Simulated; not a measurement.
## RaSe in the antiNiAs structure

Computed with an electronic-structure code (plane waves, PAW, 600 eV cutoff): PBEsol, scalar-relativistic, no spin polarisation, Γ-centred 6×6×4 mesh, 0.05 eV Gaussian smearing. The datasets are the program's generated set soft_2.

```yaml
crystal:
  lattice:
    - [4.62240, 0.00000, 0.00000]
    - [-2.31120, 4.00311, 0.00000]
    - [0.00000, 0.00000, 8.15429]
  atoms:
    - { symbol: Ra, position: [0.33333, 0.66667, 0.25000] }
    - { symbol: Ra, position: [0.66667, 0.33333, 0.75000] }
    - { symbol: Se, position: [0.00000, 0.00000, 0.00000] }
    - { symbol: Se, position: [0.00000, 0.00000, 0.50000] }
```

This is a trial structure: the heavier alkaline earths' oxides and chalcogenides take the rock-salt structure.

Path: Γ–M–K–Γ–A–L–H–A | L–M | H–K, with Γ = (0.000, 0.000, 0.000), M = (0.500, 0.000, 0.000), K = (0.333, 0.333, 0.000), A = (0.000, 0.000, 0.500), L = (0.500, 0.000, 0.500), H = (0.333, 0.333, 0.500) in reciprocal vectors of the calculation's cell.

**Question.** Is it a metal or an insulator, and if it has a gap, where are the band edges on this path?

**Answer.** An insulator with a gap of 1.66 eV on the path, the valence band topping at Γ and the conduction band bottoming at Γ; the smallest direct gap is 1.66 eV.

Bands as a text map, energy in eV from the Fermi level (dashes), each leg drawn with the same width:
```
  3.71 |  ** *       ***  ***   **  ***  *      ** **   **     **   **   **
  3.43 |** **  *** *    *   ****  **    *         *  *           ***       
  3.14 |  * ***  ***     * *     * **                    *                 
  2.86 |**  * ***   *   *** ******** ***              ***       ***        
  2.57 |   *         * *         * *             **           **   ****    
  2.29 | ***          *   ***   *   ***        **  *   ***  **         ****
  2.00 |**           * *    ****   *   ********     ***   **               
  1.71 |  *         *      *      *                        **              
  1.43 |  **       *    ***      *                           **            
  1.14 | *  **   **         *  **                              **          
  0.86 |*     ***            **                                  **        
  0.57 |                                                                   
  0.29 |                                                                   
  0.00 |-------------------------------------------------------------------
 -0.29 |                                                                   
 -0.57 |                                                                   
 -0.86 |***                ****                                            
 -1.14 |   ********      **    *                                ***        
 -1.43 |    ****** *******      *              ******        *********  ***
 -1.71 |****      **    * *********************      *********       ***   
 -2.00 | * *** **** *  **** *     *    ****************   ************  ** 
 -2.29 |  *  ************* *       *                        *******   *****
 -2.57 |   **        * ** *         **********       *******           *** 
 -2.86 |           **   **         *          *******       **     ****    
 -3.14 |   ***   **       *      **                           **           
 -3.43 | **   ***          **  **                               ***        
 -3.71 |*                    **                                            
 -4.00 |                                                                   
        Γ      M      K      Γ      A      L      H      AL       MH      K
```

Formal charges Ra²⁺, Se²⁻ balance and leave closed shells on every ion, so a band insulator is expected, and the gap is 1.66 eV.

Semilocal functionals underestimate band gaps, commonly by a third or more. No spin–orbit coupling, a notable omission for heavy elements.

Cost: the PBEsol single point behind this (4 atoms in its input) took 25 s (wall time) on 4 threads of Arm Neoverse V2, with a peak memory of 1.4 GiB. Command: `dft run input.yaml --threads 4 --pin off --max-ram 4096MiB --backend cpu --events-out ev --progress --plain --runs-dir out`. The host was shared, so the time is rough. The program was a development build.
